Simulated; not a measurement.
The relaxed structure here is a generated cell of Tl: the first start was made by placing the elements on the sites of a structure type, and the end was not matched to a known phase here, so it may be hypothetical. Known forms of Tl include space group No. 194.

One stationary structure of Tl. All values below come from r2SCAN (plane waves to 500 eV, PAW, scalar-relativistic).

```
CELL_PARAMETERS angstrom
      6.25522     0.00000     0.00000
      0.00000     6.25522     0.00000
      0.00000     0.00000     6.25522
ATOMIC_POSITIONS crystal
  Tl 0.25000 0.00000 0.50000
  Tl 0.75000 0.00000 0.50000
  Tl 0.00000 0.50000 0.25000
  Tl 0.00000 0.50000 0.75000
  Tl 0.50000 0.25000 0.00000
  Tl 0.50000 0.75000 0.00000
  Tl 0.00000 0.00000 0.00000
  Tl 0.50000 0.50000 0.50000
```

Task: Determine the symmetry and give the standard cell with its independent sites.

Result: Space group Pm-3n (No. 223); a = 6.2552 Å, b = 6.2552 Å, c = 6.2552 Å, α = 90.00°, β = 90.00°, γ = 90.00°

| atom | site | symmetry | x | y | z |
|---|---|---|---|---|---|
| Tl | 6c | -4m.2 | 0.0000 | 0.5000 | 0.2500 |
| Tl | 2a | m-3. | 0.0000 | 0.0000 | 0.0000 |

Task: Give the shortest distances between elements (the closest pairs, up to four, under 3.6 Å).

Result: Tl–Tl 3.13 Å.

The volume per atom comes out as 30.59 Å³, the band gap is zero (metallic) and the density of states at the Fermi level comes out as about 0.63 states/eV/atom (0.05 eV Fermi–Dirac broadening, 8×8×8 k-mesh).

No spin polarisation in the result.

The run could not lose the symmetry of its start, so the end can be a saddle point.

All atoms sit on sites fixed by symmetry, so only the cell could relax.
